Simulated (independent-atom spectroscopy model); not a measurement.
# Li₅CoOF₅: electron backscattering and penetration

Material: Li₅CoOF₅, density 3.411 g/cm³ (from a DFT-relaxed cell). Monte Carlo simulation with 6000 electron tracks, free-atom Dirac elastic cross sections and the Joy-Luo stopping power; no straggling, secondaries or channelling.

Beam tilt 30° from the normal.

| beam (keV) | backscatter coefficient | mean exit energy / beam energy | depth holding 99 % of tracks (nm) | median deposition depth (nm) | radius holding 90 % of exits (nm) |
| --- | --- | --- | --- | --- | --- |
| 5 | 0.17 | 0.63 | 240 | 85 | 150 |
| 10 | 0.18 | 0.62 | 780 | 280 | 510 |
| 25 | 0.18 | 0.61 | 3700 | 1300 | 2500 |

Run: 0.87 s of CPU time on 1 thread of Intel(R) Xeon(R) Processor @ 2.60GHz (shared host), peak memory 0.87 GiB.
